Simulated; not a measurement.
A starting guess for LaAs$_{12}$Ru$_{4}$:

```xyz
17
Lattice="-4.3917 4.3917 4.3917 4.3917 -4.3917 4.3917 4.3917 4.3917 -4.3917" Properties=species:S:1:pos:R:3 pbc="T T T"
La     0.0000     0.0000     0.0000
As     0.0000     1.3127     3.0622
As     4.3917     3.0790     1.3295
As     4.3917     3.0790    -1.3295
As     0.0000     1.3127     5.7212
As     3.0622     0.0000     1.3127
As     1.3295     4.3917     3.0790
As    -1.3295     4.3917     3.0790
As     5.7212     0.0000     1.3127
As     1.3127     3.0622     0.0000
As     3.0790     1.3295     4.3917
As     3.0790    -1.3295     4.3917
As     1.3127     5.7212     0.0000
Ru     2.1959     2.1959     2.1959
Ru     2.1959     2.1959    -2.1959
Ru    -2.1959     2.1959     2.1959
Ru     2.1959    -2.1959     2.1959
```

What pressure and largest force component does the unnamed program at the PBE level (PAW) find here?

-6.9 GPa and 0.14 eV/Å.

Cell and atoms are relaxed under the start's symmetry. What changes?

The volume shrinks by 6.1 % and the energy changes by -28 meV/atom; space group Im-3. Structure at the end of this first relaxation, on a coarse k-mesh:
```xyz
17
Lattice="-4.3003 4.3003 4.3003 4.3003 -4.3003 4.3003 4.3003 4.3003 -4.3003" Properties=species:S:1:pos:R:3 pbc="T T T"
La     0.0000     0.0000     0.0000
As     0.0000     1.2952     3.0067
As     4.3003     3.0051     1.2936
As     4.3003     3.0051    -1.2936
As     0.0000     1.2952     5.5939
As     3.0067     0.0000     1.2952
As     1.2936     4.3003     3.0051
As    -1.2936     4.3003     3.0051
As     5.5939     0.0000     1.2952
As     1.2952     3.0067     0.0000
As     3.0051     1.2936     4.3003
As     3.0051    -1.2936     4.3003
As     1.2952     5.5939     0.0000
Ru     2.1501     2.1501     2.1501
Ru     2.1501     2.1501    -2.1501
Ru    -2.1501     2.1501     2.1501
Ru     2.1501    -2.1501     2.1501
```

The start of the workflow was typed in or built on a structure type; neither database checked (COD, Materials Project) lists it. Its standing as an ambient phase is unchecked. The cell was relaxed with PBE under the symmetry of its start; its stability against distortions is not shown here. No spin polarisation was allowed. Scalar-relativistic: spin–orbit coupling is off unless named, which matters more the heavier the elements.

Potentials: the later of the program's two PAW sets.
